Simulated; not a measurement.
Polymorphs of SnO2, each relaxed with DFT-HSE06 with PAW potentials:

A: rutile (P4_2/mnm)
a = 4.7553 Å, b = 4.7553 Å, c = 3.1884 Å, α = 90.00°, β = 90.00°, γ = 90.00°

```
atom  site  symmetry       x       y       z
----  ----  --------  ------  ------  ------
Sn      2a      m.mm  0.0000  0.0000  0.0000
O       4f      m.2m  0.3061  0.3061  0.0000
```

B: P4_2/nmc
a = b = 3.5358 Å, c = 5.4525 Å, α = β = γ = 90.00°

| atom | site | symmetry | x | y | z |
|---|---|---|---|---|---|
| Sn | 2a | -4m2 | 0.0000 | 0.0000 | 0.0000 |
| O | 4d | 2mm. | 0.0000 | 0.5000 | 0.1740 |

C: anatase (I4_1/amd)
a = 3.988 Å, b = 3.988 Å, c = 10.207 Å, α = 90.00°, β = 90.00°, γ = 90.00°

```csv
atom,site,symmetry,x,y,z
Sn,4b,-4m2,0.0000,0.0000,0.5000
O,8e,2mm.,0.0000,0.0000,0.2970
```

Problem. Put the candidates in order of energy per atom at 0 K, lowest first, for HSE06.

Solution. A (+0 meV/atom), C (+66 meV/atom), B (+189 meV/atom)

Problem. Give each one's gap.

Solution. A 2.93 eV; B 2.75 eV; C 3.47 eV.

Constructed cells (a structure type filled with these elements, in neither database checked): B. Built on a structure type that need not be the filed one of that space group: C. Not the usual ambient phase: B; C. All cells were relaxed under the symmetry of their starts (and spin orders); stability against distortions was not tested throughout. Scalar-relativistic: spin–orbit coupling is off unless named, which matters more the heavier the elements.

Potentials: the later of the program's two PAW sets.
